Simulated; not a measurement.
A sheet of C2H (diamond (111) sheet of 2 bilayers, P-3m1 in the vacuum cell, 6 atoms) under equal strain ε along x and y, atoms relaxed, r²SCAN+D4 in a plane-wave PAW code. Each strained cell is a single primitive cell of the same symmetry, so the bilayers' own buckling relaxes but rippling over several cells is not allowed; words on stability below refer to the unstrained layer.

```json
[
 {"ε (%)": "-4", "tension xx (N/m)": "-26.56", "gap on the k-mesh (eV)": "2.79"},
 {"ε (%)": "-2", "tension xx (N/m)": "-12.08", "gap on the k-mesh (eV)": "3.16"},
 {"ε (%)": "0", "tension xx (N/m)": "0.01", "gap on the k-mesh (eV)": "3.47"},
 {"ε (%)": "2", "tension xx (N/m)": "9.99", "gap on the k-mesh (eV)": "3.72"},
 {"ε (%)": "4", "tension xx (N/m)": "?", "gap on the k-mesh (eV)": "?"}
]
```

Question: Fit the shown tensions and predict the withheld one.

Answer: A parabola gives σ = 0.05 + 552.5ε + (-2813)ε² N/m, whose slope estimates C11 + C12. At ε = 0.04 that is 17.65 N/m. The run itself gave 18.15 N/m.

Question: Do the same for the gap, with a straight line.

Answer: E_g = 3.44 + (15.50)ε eV gives 4.06 eV. The run gave 3.93 eV, so a line does not hold over the range.

The layer was typed in or built on a layer type; whether it exists free-standing was not checked. The r²SCAN+D4 relaxation kept the symmetry of its start; whether a distortion lowers the energy is not shown.

Potentials: the later of the program's two PAW sets.
